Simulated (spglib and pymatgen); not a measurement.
**LuBrO in P4/nmm**

Space group P4/nmm, origin choice 1 (No. 129); a = b = 3.7259 Å, c = 8.7463 Å, α = β = γ = 90.00°

| atom | site | symmetry | x | y | z |
|---|---|---|---|---|---|
| Lu | 2c | 4mm | 0.0000 | 0.5000 | 0.3760 |
| Br | 2c | 4mm | 0.5000 | 0.0000 | 0.1864 |
| O | 2b | -4m2 | 0.5000 | 0.5000 | 0.5000 |

### Question
Describe the stacking of atomic layers parallel to (001) and the surface mesh of an ideal cut.

### Answer
Surface mesh 3.726 Å × 3.726 Å, angle 90.0°, area 13.88 Å². The stacking repeats (up to a lateral shift) every 8.746 Å. Layers (atoms within 0.1 Å grouped), per mesh:

```
layer  height (Å)  atoms  gap to next (Å)
-----  ----------  -----  ---------------
1            0.00     Br             1.66
2            1.66     Lu             1.08
3            2.74     O2             1.08
4            3.83     Lu             1.66
5            5.49     Br             3.26
```

Structure: Materials Project mp-973981, relaxed with DFT. Worked out with spglib and pymatgen to 0.01 Å.
